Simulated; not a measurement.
AsRu (CsCl type, Pm-3m) at seven volumes, DFT-PBEsol with PAW potentials, scaled uniformly. One row is withheld.

```
V (Å³/atom)  P (GPa)
-----------  -------
12.782         26.28
13.203             ?
13.624          7.14
14.046          0.00
14.467         -5.92
14.889        -11.08
15.310        -15.41
```

Q: Fit the shown pressures and predict the withheld one.

A: P = (3/2)B₀(x^(7/2) − x^(5/2))[1 + (3/4)(B′ − 4)(x − 1)] with x = (V₀/V)^(2/3). Least squares on the six rows gives V₀ = 14.046 Å³/atom, B₀ = 220 GPa, B′ = 4.95. At V = 13.203, x = 1.0421 and P = 15.87 GPa. The run itself gave 15.83 GPa.

A made-up cell: these elements were put on the sites of a structure type; neither database checked (COD, Materials Project) lists it. Its standing as an ambient phase is unchecked. The PBEsol relaxation kept the symmetry of its start; of distortions, only those at the zone centre were tested. The run is not spin-polarised.

Potentials: the earlier of the program's two PAW sets. The files were generated under PBE; for other functionals the program regenerates the frozen cores, and for LDA and PBEsol the local potential too.
